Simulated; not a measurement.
Relaxed ZnSnO$_{3}$ (space group R-3):

```yaml
crystal:
  lattice:
    - [2.62801, 1.51728, 4.61163]
    - [-2.62801, 1.51728, 4.61163]
    - [0.00000, -3.03457, 4.61163]
  atoms:
    - { symbol: Zn, position: [0.36451, 0.36451, 0.36451] }
    - { symbol: Zn, position: [0.63549, 0.63549, 0.63549] }
    - { symbol: Sn, position: [0.14839, 0.14839, 0.14839] }
    - { symbol: Sn, position: [0.85161, 0.85161, 0.85161] }
    - { symbol: O, position: [0.04964, 0.44710, 0.75573] }
    - { symbol: O, position: [0.95036, 0.55290, 0.24427] }
    - { symbol: O, position: [0.75573, 0.04964, 0.44710] }
    - { symbol: O, position: [0.24427, 0.95036, 0.55290] }
    - { symbol: O, position: [0.44710, 0.75573, 0.04964] }
    - { symbol: O, position: [0.55290, 0.24427, 0.95036] }
```

A phonon eigenvector at Γ is frozen into this cell: atom i moves by Q times the vector below, so Q is the largest atomic displacement, in Å. The cell is held.

| atom | x | y | z |
|---|---|---|---|
| Zn1 | 0.000 | 0.000 | 0.012 |
| Zn2 | 0.000 | 0.000 | -0.012 |
| Sn3 | 0.000 | 0.000 | -0.128 |
| Sn4 | 0.000 | 0.000 | 0.128 |
| O5 | 0.933 | -0.253 | -0.255 |
| O6 | -0.933 | 0.253 | 0.255 |
| O7 | -0.248 | 0.935 | -0.255 |
| O8 | 0.248 | -0.935 | 0.255 |
| O9 | -0.685 | -0.682 | -0.255 |
| O10 | 0.685 | 0.682 | 0.255 |

Method: LDA (plane waves to 420 eV, PAW, scalar-relativistic). k mesh 8×8×8 (Γ-centred), Fermi-Dirac smearing 0.05 eV. E stands for the smeared free energy. This structure of ZnSnO3 comes from the Materials Project and wasn't matched to a measured cell, so whether it has been observed is unchecked. ZnSnO3 was relaxed with its symmetry unable to fall. ΔE is measured from the undisplaced structure.

| Q (Å) | ΔE (meV/cell) |
|---|---|
| -0.280 | 5601 |
| -0.187 | 2218 |
| -0.093 | 501 |
| 0.000 | 0 |
| 0.093 | 424 |
| 0.187 | 1589 |
| 0.280 | 3375 |

### Question
Which DFPT wavenumber at Γ belongs to this mode?
(A) 618 cm⁻¹
(B) 234 cm⁻¹
(C) 535 cm⁻¹
(D) 121 cm⁻¹

### Answer
C, 535 cm⁻¹. The curvature of the scan gives 535 cm⁻¹

(A displaced cell: forces are minus the slopes of the energy, force constants its curvatures, and phonons follow from these.)
